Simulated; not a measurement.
In PBE+D3(BJ) in a plane-wave PAW code, Na in the hcp (Mg type) structure (P6_3/mmc) relaxes to a = 3.618 Å, c = 6.001 Å. Na has 12 nearest neighbours from 3.62 Å (anticuboctahedral).

Electronic character: metallic (no gap).

The workflow started from a Materials Project entry (that database holds measured and hypothetical structures alike); the Crystallography Open Database files this formula in space group No. 194, but the cells were not matched. It is not the phase usual at ambient conditions (space group No. 229). The PBE+D3(BJ) relaxation kept the symmetry of its start; its stability against distortions is not shown here. The pairwise dispersion correction was not fitted to metals. Axis ratios of metals converge slowly with the k-mesh, so a and c are less sure than the volume.

Potentials: the later of the program's two PAW sets.
